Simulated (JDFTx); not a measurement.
```json
{
 "surface": "AlB2(1 0 -1 0), B outermost, slab composition Al3B8",
 "bulk": "AlB2, P6/mmm, lattice of mp-944 (not re-optimised)",
 "slab": "11 atoms in 11 planes, 1x1, 8.1 Å between the outermost planes",
 "in-plane cell": "2.991 × 3.263 Å, 9.76 Å²",
 "cell_height": "24.6 Å",
 "sampling": "8×6×1 k mesh, Fermi smearing 0.01 Ha, no spin polarisation"
}
```

Whether this polymorph is the ambient one wasn't checked.

Profiles through the double layer of this slab, charged, in linear PCM (GLSSA13), water, 1 M NaCl; PBE, GBRV ultrasoft potentials, plane waves to 20/100 Ha, JDFTx (a modified build). z is the height above the outermost atoms, φ the plane-averaged electrostatic potential energy of an electron (zero in the bulk liquid), ρ_b the bound charge of solvent and ions, s the cavity shape function (0 in the solid, 1 in the liquid).

```tsv
z (Å)	n (e/Å³)	s	φ (eV)	ρ_b (10⁻³ e/Å³)
0.95	0.0558	0.00	-1.183	-1.26
1.41	0.0141	0.03	-0.361	-7.73
1.86	0.0034	0.37	-0.048	-3.93
2.32	0.0009	0.94	-0.034	0.70
2.77	0.0002	1.00	-0.029	0.26
3.23	0.0001	1.00	-0.025	0.06
3.68	0.0000	1.00	-0.021	0.01
4.14	0.0000	1.00	-0.018	0.00
4.59	0.0000	1.00	-0.016	-0.01
5.05	0.0000	1.00	-0.014	-0.01
5.51	0.0000	1.00	-0.012	-0.01
5.96	0.0000	1.00	-0.010	-0.01
6.42	0.0000	1.00	-0.009	-0.01
6.87	0.0000	1.00	-0.008	0.00
7.33	0.0000	1.00	-0.006	0.00
7.78	0.0000	1.00	-0.006	0.00
```

### Question
Is the electrode positively or negatively charged, and roughly by how much?

### Answer
Positively: σ = 8.8 μC/cm² per face. The liquid's bound charge is of the opposite sign overall, and far from the surface φ decays with the screening length (3.0 Å).
